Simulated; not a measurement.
The cell whose phonons are given is a generated cell of SnSe: the first start was made by placing the elements on the sites of a structure type, and the end was not matched to a known phase here, so it may be hypothetical. Known forms of SnSe include space group No. 62.

Phonons of a relaxed structure of SnSe by density-functional perturbation theory (low response-accuracy setting, no LO–TO term) at Γ and zone-boundary points with q components 0 or ½ of the primitive reciprocal vectors. Calculation: PBE (plane waves to 420 eV, PAW, scalar-relativistic). Γ-centred k-mesh 12×12×12, Fermi–Dirac smearing 0.05 eV. The values are rounded to 5 cm⁻¹; in metals and narrow-gap cells they move by 10 % and more with mesh and smearing.

```yaml
crystal:
  lattice:
    - [-2.13904, 3.03220, 2.16086]
    - [2.13904, -3.03220, 2.16086]
    - [2.13904, 3.03220, -2.16086]
  atoms:
    - { symbol: Sn, position: [0.05550, 0.05550, 0.00000] }
    - { symbol: Se, position: [0.51950, 0.01950, 0.50000] }
```

Space group Imm2 (No. 44).

```csv
q,wavenumbers (cm⁻¹; i marks imaginary)
Γ,"0 (×3), 15, 30, 55"
"S (½, 0, 0)","65 (×2), 115, 120, 125, 145"
"R (0, ½, 0)","35, 45, 55 (×2), 65, 80"
"T (½, ½, 0)","65 (×2), 110, 120, 135 (×2)"
```

No instability shows at these points (nothing beyond 15i cm⁻¹, the threshold used here). Other wavevectors were not sampled, so this does not prove stability.

No spin polarisation in the result.
